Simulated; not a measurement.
Input:

Input:
```yaml
crystal:
  lattice:
    - [6.611563, 0.0, 0.0]
    - [0.0, 7.26, 0.0]
    - [0.0, 0.0, 28.0]
  periodic: [true, true, false]
  atoms:
    - { symbol: Ge, position: [0.5, 0.3333333, 0.5155571] }
    - { symbol: Ge, position: [0.5, 0.6666667, 0.4844429] }
    - { symbol: Ge, position: [0.8169873, 0.1666667, 0.4844429] }
    - { symbol: Ge, position: [0.8169873, 0.8333333, 0.5155571] }
    - { symbol: Ge, position: [0.1830127, 0.1666667, 0.4844429] }
    - { symbol: Ge, position: [0.1830127, 0.8333333, 0.5155571] }
kpoints:
  mp_grid: { grid: [4, 4, 1] }
basis: { xc_grid: 2 }
hamiltonian:
  xc: pbe
  pseudopotentials: { kind: paw }
scf:
  occupations: { method: gaussian, width: 0.05 }
relax:
  f_tol: 0.02
  max_steps: 150
  cell: {}
output:
  eigenvalues: true
```

Output (shortened):

```
Pseudopotential: Ge, paw, valence charge 14
Functional definition: PBE
Crystal: 6 atoms, lattice volume = 1343.999 Å³
Basis set: ecut = 420 eV, 26279 PW (Γ), exchange–correlation on 90×100×384 points (8 copies of the dense FFT grid, shifted against one another)
Bands: 51, of which v1, the nominal top of the filled ones, is band 42 counted from 1 (41 counted from 0)
Symmetry: 4 space group operations
Space group: P2/m (ITA 10), of the structure as read, at distance tolerance 1.1e-4 Å
k-points: 9 of 16
SCF 1 converged in 8 iterations: F = -25765.622262 eV  dr2 = 5.37e-8
relax step   1: F+E_penalty+E_count = -25765.62226192 eV  Δ(F+E_penalty+E_count) = +0.000e0 eV  max|allowed force component| = 1.011e0 eV/Å  Δτ_max = 0.0000 Å  P = -1.167 N/m  Ω = 1343.999 Å³  fix = [c, alpha, beta]  reactions: c  0.000 N/m; alpha  0.000 …
Crystal: 6 atoms, lattice volume = 1316.151 Å³
Basis set: ecut = 420 eV, 25753 PW (Γ), exchange–correlation on 90×100×384 points (8 copies of the dense FFT grid, shifted against one another)
the search or the solves at the SCF's close seem to have found levels that the self-consistency loop had missed (the run counts 1) …
SCF 2 converged in 10 iterations: F = -25766.101434 eV  dr2 = 3.16e-10
relax step   2: F+E_penalty+E_count = -25766.10143359 eV  Δ(F+E_penalty+E_count) = -4.792e-1 eV  max|allowed force component| = 2.129e-1 eV/Å  Δτ_max = 0.1915 Å  P = -0.406 N/m  Ω = 1316.151 Å³  energy of the carried Pulay correction = +4.412e-4 eV  fix = [c, …
Crystal: 6 atoms, lattice volume = 1259.180 Å³
Basis set: ecut = 420 eV, 24593 PW (Γ), exchange–correlation on 90×100×384 points (8 copies of the dense FFT grid, shifted against one another)
SCF 3 converged in 6 iterations: F = -25766.184886 eV  dr2 = 5.51e-7
relax step   3: F+E_penalty+E_count = -25766.18488601 eV  Δ(F+E_penalty+E_count) = -8.345e-2 eV  max|allowed force component| = 2.340e-1 eV/Å  Δτ_max = 0.1869 Å  P = +0.083 N/m  Ω = 1259.180 Å³  energy of the carried Pulay correction = +1.373e-3 eV  fix = [c, …
Crystal: 6 atoms, lattice volume = 1244.980 Å³
Basis set: ecut = 420 eV, 24267 PW (Γ), exchange–correlation on 90×100×384 points (8 copies of the dense FFT grid, shifted against one another)
SCF 4 converged in 7 iterations: F = -25766.251934 eV  dr2 = 5.75e-8
relax step   4: F+E_penalty+E_count = -25766.25193438 eV  Δ(F+E_penalty+E_count) = -6.705e-2 eV  max|allowed force component| = 1.307e-1 eV/Å  Δτ_max = 0.1102 Å  P = +0.264 N/m  Ω = 1244.980 Å³  energy of the carried Pulay correction = +1.612e-3 eV  fix = [c, …
Crystal: 6 atoms, lattice volume = 1254.301 Å³
Basis set: ecut = 420 eV, 24419 PW (Γ), exchange–correlation on 90×100×384 points (8 copies of the dense FFT grid, shifted against one another)
SCF 5 converged in 6 iterations: F = -25766.267900 eV  dr2 = 2.38e-7
relax step   5: F+E_penalty+E_count = -25766.26789963 eV  Δ(F+E_penalty+E_count) = -1.597e-2 eV  max|allowed force component| = 5.869e-2 eV/Å  Δτ_max = 0.0539 Å  P = +0.019 N/m  Ω = 1254.301 Å³  energy of the carried Pulay correction = +1.455e-3 eV  fix = [c, …
Crystal: 6 atoms, lattice volume = 1251.640 Å³
Basis set: ecut = 420 eV, 24375 PW (Γ), exchange–correlation on 90×100×384 points (8 copies of the dense FFT grid, shifted against one another)
SCF 6 converged in 6 iterations: F = -25766.268499 eV  dr2 = 4.96e-8
relax step   6: F+E_penalty+E_count = -25766.26849929 eV  Δ(F+E_penalty+E_count) = -5.997e-4 eV  max|allowed force component| = 1.174e-1 eV/Å  Δτ_max = 0.0475 Å  P = +0.005 N/m  Ω = 1251.640 Å³  energy of the carried Pulay correction = +1.500e-3 eV  fix = [c, …
Crystal: 6 atoms, lattice volume = 1251.437 Å³
Basis set: ecut = 420 eV, 24369 PW (Γ), exchange–correlation on 90×100×384 points (8 copies of the dense FFT grid, shifted against one another)
SCF 7 converged in 6 iterations: F = -25766.272418 eV  dr2 = 1.73e-7
relax step   7: F+E_penalty+E_count = -25766.27241782 eV  Δ(F+E_penalty+E_count) = -3.919e-3 eV  max|allowed force component| = 7.076e-2 eV/Å  Δτ_max = 0.0242 Å  P = +0.069 N/m  Ω = 1251.437 Å³  energy of the carried Pulay correction = +1.503e-3 eV  fix = [c, …
Crystal: 6 atoms, lattice volume = 1248.974 Å³
Basis set: ecut = 420 eV, 24311 PW (Γ), exchange–correlation on 90×100×384 points (8 copies of the dense FFT grid, shifted against one another)
the last iteration of the SCF fills more bands at one k-point than at another …
SCF 8 converged in 6 iterations: F = -25766.276741 eV  dr2 = 1.26e-7
relax step   8: F+E_penalty+E_count = -25766.27674150 eV  Δ(F+E_penalty+E_count) = -4.324e-3 eV  max|allowed force component| = 3.171e-2 eV/Å  Δτ_max = 0.0375 Å  P = +0.069 N/m  Ω = 1248.974 Å³  energy of the carried Pulay correction = +1.545e-3 eV  fix = [c, …
Crystal: 6 atoms, lattice volume = 1259.562 Å³
Basis set: ecut = 420 eV, 24619 PW (Γ), exchange–correlation on 90×100×384 points (8 copies of the dense FFT grid, shifted against one another)
the last iteration of the SCF fills more bands at one k-point than at another …
SCF 9 converged in 7 iterations: F = -25766.264749 eV  dr2 = 3.50e-9
relax step   9: F+E_penalty+E_count = -25766.26474948 eV  Δ(F+E_penalty+E_count) = +1.199e-2 eV  max|allowed force component| = 1.780e-1 eV/Å  Δτ_max = 0.0431 Å  P = +0.031 N/m  Ω = 1259.562 Å³  energy of the carried Pulay correction = +1.367e-3 eV  fix = [c, …
Crystal: 6 atoms, lattice volume = 1252.055 Å³
Basis set: ecut = 420 eV, 24407 PW (Γ), exchange–correlation on 90×100×384 points (8 copies of the dense FFT grid, shifted against one another)
the last iteration of the SCF fills more bands at one k-point than at another …
SCF 10 converged in 9 iterations: F = -25766.278566 eV  dr2 = 1.68e-11
relax step  10: F+E_penalty+E_count = -25766.27856632 eV  Δ(F+E_penalty+E_count) = -1.825e-3 eV  max|allowed force component| = 2.984e-2 eV/Å  Δτ_max = 0.0127 Å  P = -0.005 N/m  Ω = 1252.055 Å³  energy of the carried Pulay correction = +1.493e-3 eV  fix = [c, …
Crystal: 6 atoms, lattice volume = 1253.831 Å³
the last iteration of the SCF fills more bands at one k-point than at another …
SCF 11 converged in 7 iterations: F = -25766.273565 eV  dr2 = 9.29e-9
relax step  11: F+E_penalty+E_count = -25766.27356520 eV  Δ(F+E_penalty+E_count) = +5.001e-3 eV  max|allowed force component| = 9.054e-2 eV/Å  Δτ_max = 0.0428 Å  P = -0.004 N/m  Ω = 1253.831 Å³  energy of the carried Pulay correction = +1.463e-3 eV  fix = [c, …
Crystal: 6 atoms, lattice volume = 1252.760 Å³
the last iteration of the SCF fills more bands at one k-point than at another …
SCF 12 converged in 9 iterations: F = -25766.278763 eV  dr2 = 2.41e-11
relax step  12: F+E_penalty+E_count = -25766.27876325 eV  Δ(F+E_penalty+E_count) = -1.969e-4 eV  max|allowed force component| = 8.579e-3 eV/Å  Δτ_max = 0.0041 Å  P = +0.011 N/m  Ω = 1252.760 Å³  energy of the carried Pulay correction = +1.481e-3 eV  fix = [c, …
Crystal: 6 atoms, lattice volume = 1252.760 Å³
Basis set: ecut = 420 eV, 24407 PW (Γ), exchange–correlation on 80×108×384 points (8 copies of the dense FFT grid, shifted against one another)
the last iteration of the SCF fills more bands at one k-point than at another …
SCF 13 converged in 8 iterations: F = -25766.277440 eV  dr2 = 2.45e-11
relax step  13: F+E_penalty+E_count = -25766.27743974 eV  Δ(F+E_penalty+E_count) = +1.324e-3 eV  max|allowed force component| = 8.468e-3 eV/Å  Δτ_max = 0.0000 Å  P = +0.012 N/m  Ω = 1252.760 Å³  fix = [c, alpha, beta]  reactions: c +0.000 N/m; alpha +0.000 …
SCF converged after 8 iterations
Free energy (F): -25766.277440 eV
Harris-Foulkes:  -25766.277440 eV  (|F-HF|=6.89e-9)
Internal energy: -25766.277387 eV  (E = F + TS)
E sigma→0 (E₀):  -25766.277413 eV
Entropy (-TS):   -0.000053 eV (-0.009 meV/atom)
Fermi energy:    -4.186467 eV
--- Per-component energies (eV) ---
  E_band       = -1955.118105
  E_kinetic    = 659.113957
  E_local      = -104958.826873  (includes V_loc(G=0)·N_el)
  E_nonlocal   = 2500.364058
  E_hartree    = 51040.251400
  E_xc         = -448.007810
  E_vxc        = -379.524465  (∫ρ·V_xc dr)
  E_paw        = -12107.742438  (= ΣΔE_a)
  E_vpaw       = -1856.749448  (= ΣTr[D̂ρ^β])
  E_aug_tail   = 0.001908  (compensation charges beyond the density's cutoff)
  E_ewald      = 37548.568412
  E_smearing   = -0.000053  (= −TS)
  E_closure    =  0.000000  (closes the sum)
  Σ components = -25766.277440   (vs F -25766.277440, Δ=0.00e0)
--- Forces (eV/Å), atoms counted from 1 ---
  atom   1  Ge     0.00000000    -0.00583886     0.00484067
  atom   2  Ge     0.00000000     0.00583886    -0.00484067
  atom   3  Ge    -0.00846814     0.00241958     0.00119261
  atom   4  Ge    -0.00846814    -0.00241958    -0.00119261
  atom   5  Ge     0.00846814     0.00241958     0.00119261
  atom   6  Ge     0.00846814    -0.00241958    -0.00119261
  max |Σ_I F_I| component: 1.73e-18 eV/Å
--- 2D stress c σ (N/m, compression-positive) ---
        0.015669       0.000000       0.000000
        0.000000       0.008878       0.000000
        0.000000       0.000000       0.000000
  P = ½ c Tr σ = 0.0123 N/m
--- Band table (eV; the first three rows and the last of 9) ---
  k-point 0: bands = ["-29.0858", "-29.0653", "-29.0600", "-29.0537", "-29.0072", "-29.0061", "-29.0007", "-28.9990", "-28.9904", "-28.9583", "-28.9416", "-28.9110", "-28.9092", "-28.8989", "-28.8908", "-28.8855", "-28.8503", "-28.8459", "-28.8316", …
  k-point 1: bands = ["-29.0860", "-29.0643", "-29.0600", "-29.0538", "-29.0069", "-29.0061", "-29.0000", "-28.9996", "-28.9899", "-28.9573", "-28.9411", "-28.9122", "-28.9094", "-28.8989", "-28.8968", "-28.8849", "-28.8494", "-28.8486", "-28.8316", …
  k-point 2: bands = ["-29.0863", "-29.0632", "-29.0602", "-29.0539", "-29.0068", "-29.0058", "-29.0003", "-28.9995", "-28.9890", "-28.9563", "-28.9407", "-28.9133", "-28.9096", "-28.9030", "-28.8989", "-28.8843", "-28.8501", "-28.8486", "-28.8316", …
  k-point 8: bands = ["-29.0745", "-29.0702", "-29.0572", "-29.0516", "-29.0176", "-29.0114", "-29.0034", "-28.9944", "-28.9854", "-28.9290", "-28.9198", "-28.9195", "-28.9135", "-28.9065", "-28.9024", "-28.8828", "-28.8612", "-28.8420", "-28.8351", …
  ° read free of the cell's end (the report's vacuum.weakly_bound_levels)
--- Relaxed structure (12 steps of the walk, 10 accepted, 1 SCFs on fresh bases) ---
  F+E_penalty+E_count = -25766.27743974 eV   max|allowed force component| = 8.468e-3 eV/Å   (the final SCF, on the basis selected at the relaxed cell)
  cell:  # Å, volume = 1252.7599 Å³
    - [5.94910758852151, 0.0, -1.4774830795239797e-111]
    - [0.0, 7.520695435298891, -7.680299997536993e-96]
    - [-6.2571477011822216e-111, -2.9620991726037992e-95, 28.0]
  atoms:
    - { symbol: Ge, position: [0.49999999999999994, 0.3670623737710267, 0.5281975400505173] }
    - { symbol: Ge, position: [0.49999999999999994, 0.6329376262289733, 0.47180245994948244] }
    - { symbol: Ge, position: [0.7951937737912409, 0.16146957751892083, 0.5013713618920755] }
    - { symbol: Ge, position: [0.7951937737912409, 0.8385304224810792, 0.49862863810792424] }
    - { symbol: Ge, position: [0.20480622620875885, 0.16146957751892083, 0.5013713618920755] }
    - { symbol: Ge, position: [0.20480622620875885, 0.8385304224810792, 0.49862863810792424] }
```

Cost: roughly 14 core-minutes on shared cores.

The layer was typed in or built on a layer type; whether it exists free-standing was not checked. Symmetry was held in the PBE relaxation; whether a distortion lowers the energy is not shown. Scalar-relativistic: spin–orbit coupling is off unless named, which matters more the heavier the elements.

Potentials: the later of the program's two PAW sets.

The program is a plane-wave DFT code.
